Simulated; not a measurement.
Method: PBEsol, scalar-relativistic; no spin polarisation; PAW, 600 eV, 10×10×10 k-mesh, Gaussian smearing of 0.05 eV; PAW files: the program's generated set soft_2.

A crystal of composition XSi2, relaxed at this level of theory, gives this pattern between 10° and 80°.

Cu Kα1 powder pattern (kinematic, no thermal factors).
2θ (°) (relative intensity): 21.18 (42), 22.68 (100), 28.46 (71), 35.75 (47), 38.04 (61), 40.69 (27), 43.13 (4), 46.31 (23), 47.08 (32), 52.49 (10), 56.92 (39), 58.84 (16), 58.90 (9), 60.79 (6), 63.32 (9), 63.95 (7), 66.69 (13), 66.92 (2), 70.85 (14), 72.30 (10), 74.00 (16), 74.26 (7), 75.74 (4), 78.61 (8)

Task: Which lattice and cell does the pattern come from?

Result: Tetragonal, space group I4/mmm (No. 139), a = 4.431 Å, b = 4.431 Å, c = 8.383 Å, α = 90.00°, β = 90.00°, γ = 90.00°. The line positions fix the lattice at most, not the space group, and lines under 1 % of the strongest aren't listed; this is the group of the computed cell.

A compound XSi2 has these computed properties.

```yaml
Band_gap: zero (metallic)
Density_of_states_at_the_Fermi_level: 0.45 states/(eV·atom)
f_electrons_orthogonalised_atomic_orbitals: X 0.46
Formation_energy_from_the_elements_0_K_uncorrected: -0.17 eV/atom
Bulk_modulus_Birch–Murnaghan: 47 GPa
```

Sites: X on 2a, Si on 4e.

Task: Which element is X?
A. Ac
B. Th
C. Pa
D. Ra

Result: A. X is Ac, so the compound is AcSi2.

This is a trial structure made by placing the elements on a prototype's sites, so it needn't be the stable form.

No spin–orbit coupling, a notable omission for heavy elements. The cell is a metal with an odd number of electrons, and spin polarisation wasn't tried.

Wall-clock times with 3 atoms in the input, where recorded: PBEsol fixed-volume relaxation (2 runs), 46 to 47 s each; PBEsol single point, 48 s. They ran on 4 threads (processor not recorded). This isn't a like-for-like benchmark. The program was a development build.
